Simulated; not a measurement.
AlB2Ru2 in space group Cmmm (No. 65; Al on 2a, Ru on 4j, B on 4i), r²SCAN in a plane-wave PAW code, all energies at zero smearing, with the estimated change up to a 700 eV cutoff added, with one set of potentials and settings (totals compare only within such a set). Cell of 5 atoms (1 Al, 2 Ru, 2 B): -12636.909 eV.

| element | reference phase | E (eV/atom) |
|---|---|---|
| Al | Fm-3m, 1 atoms in the cell | -540.4106 |
| Ru | P6_3/mmc, 2 atoms in the cell | -5890.7404 |
| B | R-3m, 12 atoms in the cell | -156.5545 |

Formation energy per atom, worked out: (-12636.909 − 1×(-540.4106) − 2×(-5890.7404) − 2×(-156.5545))/5 = -0.382 eV/atom (-37 kJ per mol of atoms), at 0 K, without zero-point energy or fitted corrections.

The start of the workflow was typed in or built on a structure type; neither database checked (COD, Materials Project) lists it. Whether it is the stable phase at ambient conditions was not checked. The cell was relaxed with r²SCAN under the symmetry of its start; whether a distortion lowers the energy is not shown. No spin polarisation was allowed. The volume moved by 17 % from the start of the relaxation. The references are the lowest solids computed at this level, not always the standard phases.

Potentials: the earlier of the program's two PAW sets. The files were generated under PBE; for other functionals the program regenerates the frozen cores, and for LDA and PBEsol the local potential too.
